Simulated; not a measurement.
## TaC (rock salt): scan of one atom of the cell

TaC (rock salt)

```
CELL_PARAMETERS angstrom
      0.00000     4.47586     4.47586
      2.23793     0.00000     2.23793
      2.23793     2.23793     0.00000
ATOMIC_POSITIONS crystal
  C  0.00000 0.00000 0.00000
  C  0.50000 0.00000 0.00000
  Ta 0.25000 0.50000 0.50000
  Ta 0.75000 0.50000 0.50000
```

In each cell atom 1 (C, nearest neighbour Ta at 2.238 Å; its periodic images, 3.2 Å or more away, move with it) moves by s·(0.577, 0.577, 0.577) (along Cartesian [111]), the rest being held.

These are PBE (plane waves to 420 eV, PAW, scalar-relativistic) values and carry that method's errors. k mesh 7×14×14 (Γ-centred), Fermi-Dirac smearing 0.05 eV. Energies are smeared free energies. Compression counts positive. With partly filled bands, energies and forces of such displacements shift with the k mesh and the smearing. F∥ is the force on the atom along that direction. F⊥ is the part of the force across the line. Spin-orbit coupling is left out, though Ta is heavy. TaC is run without spin polarisation. TaC was relaxed with its symmetry unable to fall. The zero of ΔE is the undisplaced structure.

| s (Å) | ΔE (meV/cell) | P (GPa) | |F⊥| (eV/Å) | F∥ (eV/Å) |
|---|---|---|---|---|
| -0.220 | 340 | 3.5 | 0.119 | 3.032 |
| -0.176 | 220 | 2.2 | 0.092 | 2.457 |
| -0.132 | 124 | 1.3 | 0.067 | 1.866 |
| -0.088 | 56 | 0.6 | 0.043 | 1.258 |
| -0.044 | 14 | 0.1 | 0.021 | 0.634 |
| 0.000 | 0 | 0.0 | 0.000 | 0.000 |
| 0.044 | 14 | 0.1 | 0.021 | -0.634 |
| 0.088 | 56 | 0.6 | 0.043 | -1.258 |
| 0.132 | 124 | 1.3 | 0.067 | -1.866 |
| 0.176 | 220 | 2.2 | 0.092 | -2.457 |
| 0.220 | 340 | 3.5 | 0.119 | -3.032 |

Summary:

Energy at s = 0.220 Å: 340 meV/cell
Force along the line at s = -0.220 Å: 3.03 eV/Å
Symmetry of the curve: even: the same for both signs
Shape of the curve: a single well with its minimum at or next to zero displacement
Force constant k = d²E/ds² at s = 0 (finite differences): 14.4 eV/Å²
Harmonic estimate at the end of the scan: ½ks² = 349 meV/cell against the computed 340 meV/cell, so the well is close to harmonic there

(A displaced cell: forces are minus the slopes of the energy, force constants its curvatures, and phonons follow from these.)
